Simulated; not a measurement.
Relaxed hypothetical TaGe$_{2}$ (fluorite):

```
TaGe2
1.0
    0.00000     6.27386     6.27386
    3.13693     0.00000     3.13693
    3.13693     3.13693     0.00000
Ta Ge
2 4
Direct
  0.00000   0.00000   0.00000
  0.50000   0.00000   0.00000
  0.12500   0.25000   0.25000
  0.62500   0.25000   0.25000
  0.37500   0.75000   0.75000
  0.87500   0.75000   0.75000
```

A phonon eigenvector at L = (0.5, 0.0, 0.0) is frozen into this cell: atom i moves by Q times the vector below, so Q is the largest atomic displacement, in Å. The cell is held. (q is in reciprocal vectors of the primitive cell; the cell shown is doubled to hold the pattern.)

```csv
atom,x,y,z
Ta1,0.490,-0.490,-0.490
Ta2,-0.490,0.490,0.490
Ge3,-0.577,0.577,0.577
Ge4,0.577,-0.577,-0.577
Ge5,0.577,-0.577,-0.577
Ge6,-0.577,0.577,0.577
```

These are PBE (plane waves to 420 eV, PAW, scalar-relativistic) values and carry that method's errors. k mesh 13×13×13 (Γ-centred), Fermi-Dirac smearing 0.05 eV. E stands for the smeared free energy. With partly filled bands, energies and forces of such displacements shift with the k mesh and the smearing. Spin-orbit coupling is left out, though Ta is heavy. TaGe2 is run without spin polarisation. TaGe2 was placed on the fluorite prototype; in this space group it isn't among the measured cells at hand, so it is a hypothetical phase, unless it forms under other conditions. TaGe2 was relaxed with its symmetry unable to fall. The zero of ΔE is the undisplaced structure. The last digit holds for this mesh only.

```csv
Q (Å),ΔE (meV/cell)
-0.660,withheld
-0.550,-454.3
-0.440,-628.2
-0.330,-590.9
-0.220,-379.8
-0.110,-122.6
0.000,0.0
0.110,-122.6
0.220,-379.8
0.330,-590.9
0.440,-628.2
0.550,-454.3
0.660,withheld
```

### Question
Fit an even polynomial form (powers 2, 4, 6) to the given rows and predict ΔE at Q = -0.660.

### Answer
Least squares on the 11 given rows: ΔE = (-9752)·Q² + (45270)·Q⁴ + (-59530)·Q⁶, in meV/cell with Q in Å; root-mean-square residual 7.67 meV/cell. At -0.660 the fit gives -578.5 meV/cell; the calculation gives -102.2 meV/cell, so the extrapolation is off by -476.3 (-466.0 %). The quadratic term alone would give -4248.0 meV/cell: it is negative, as the undisplaced cell is unstable along this move.

(A displaced cell: forces are minus the slopes of the energy, force constants its curvatures, and phonons follow from these.)
